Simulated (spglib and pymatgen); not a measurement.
The cell below is in an arbitrary setting: basis, origin, orientation and order of atoms are not standard.

```
CELL_PARAMETERS angstrom
     -3.25266     3.25266     3.25266
      3.25266     0.00000     3.25266
      3.25266     0.00000    -3.25266
ATOMIC_POSITIONS crystal
  Cu 0.51391 0.50090 0.92199
  Cu 0.51391 0.00090 0.42199
  Zr 0.01391 0.50090 0.92199
  Zr 0.01391 0.00090 0.42199
```

**Question.** Find the space group, the conventional cell and the occupied Wyckoff positions.

**Answer.** Cubic, point group m-3m, Pearson symbol cP2, CsCl type structure; the primitive cell holds 2 atoms. Sites, in one of the equivalent choices of origin:

Space group Pm-3m (No. 221); a = b = c = 3.253 Å, α = β = γ = 90.00°

```json
[
 {"atom": "Zr", "site": "1b", "symmetry": "m-3m", "x": "0.5000", "y": "0.5000", "z": "0.5000"},
 {"atom": "Cu", "site": "1a", "symmetry": "m-3m", "x": "0.0000", "y": "0.0000", "z": "0.0000"}
]
```

Structure: Materials Project mp-2210, relaxed with DFT. Analysis: spglib and pymatgen, 0.01 Å.
